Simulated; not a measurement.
K₄Br₂O in space group I4/mmm (No. 139; K on 4e, K on 4c, Br on 4e, O on 2a) under volume change, DFT-HSE06 with PAW potentials, shape and atoms relaxed at each volume.

| V (Å³/atom) | E − E(relaxed) (meV/atom) | P (GPa) | gap on the k-mesh (eV) |
|---|---|---|---|
| 29.009 | … | … | … |
| 29.966 | … | … | … |
| 30.922 | 1.6 | 0.55 | 2.22 |
| 31.878 | 0.0 | 0.00 | 2.20 |
| 32.835 | 1.4 | -0.46 | 2.19 |
| 33.791 | 5.3 | -0.84 | 2.17 |

### Question
Some entries are withheld; supply them.

### Answer

- 29.966, E − E(relaxed) (meV/atom): 6.8
- 29.966, P (GPa): 1.21
- 29.966, gap on the k-mesh (eV): 2.24
- 29.009, E − E(relaxed) (meV/atom): 16.3
- 29.009, P (GPa): 1.99
- 29.009, gap on the k-mesh (eV): 2.26

### Question
What does a third-order Birch–Murnaghan fit give for V₀, B₀ and B′?

### Answer
V₀ = 31.88 Å³/atom, B₀ = 16.6 GPa, B′ = 5.0.

### Question
How does the gap respond to pressure near equilibrium?

### Answer
dE_g/d ln V ≈ -0.6 eV, so dE_g/dP = −(dE_g/d ln V)/B₀ ≈ 34 meV/GPa (for the gap sampled on this mesh).

The workflow started from a Materials Project entry (that database holds measured and hypothetical structures alike); the Crystallography Open Database files this formula in space group No. 139, but the cells were not matched. Its standing as an ambient phase is unchecked. Symmetry was held in the HSE06 relaxation; its stability against distortions is not shown here. Spin–orbit coupling is left out wherever it is not named.

Potentials: the later of the program's two PAW sets.
